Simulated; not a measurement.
Consider the following.

CdF2:
Space group Fm-3m (No. 225); a = b = c = 5.4176 Å, α = β = γ = 90.00°

```csv
atom,site,symmetry,x,y,z
Cd,4a,m-3m,0.0000,0.0000,0.0000
F,8c,-43m,0.2500,0.2500,0.2500
```
(The calculation used a cell of 3 atoms; values per cell refer to that cell.)

This is the HSE06-relaxed structure.

Question: All from DFT-HSE06 with PAW potentials, unless another level is named. Predict the Bader charges.

Answer: Cd +1.56, F -0.78 e.

The cell was relaxed with HSE06 under the symmetry of its start.

Potentials: the later of the program's two PAW sets.
